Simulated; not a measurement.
Consider the following.

ScF₃:
Space group Pm-3m (No. 221); a = b = c = 4.021 Å, α = β = γ = 90.00°

```tsv
atom	site	symmetry	x	y	z
Sc	1a	m-3m	0.0000	0.0000	0.0000
F	3d	4/mm.m	0.0000	0.0000	0.5000
```

This is the PBEsol-relaxed structure.

Question: All from plane-wave PAW PBEsol, unless another level is named. Estimate the electronic dielectric constant ε∞ (DFPT).

Answer: 2.25.

Question: And the Born charges (a third of the trace)?

Answer: Sc +3.98, F -1.33 e.

The workflow started from a Materials Project entry (that database holds measured and hypothetical structures alike); the Crystallography Open Database files this formula in space group No. 221, but the cells were not matched. Its standing as an ambient phase is unchecked. The cell was relaxed with PBEsol under the symmetry of its start; whether a distortion lowers the energy is not shown. No spin polarisation was allowed.

Potentials: the earlier of the program's two PAW sets. The files were generated under PBE; for other functionals the program regenerates the frozen cores, and for LDA and PBEsol the local potential too.
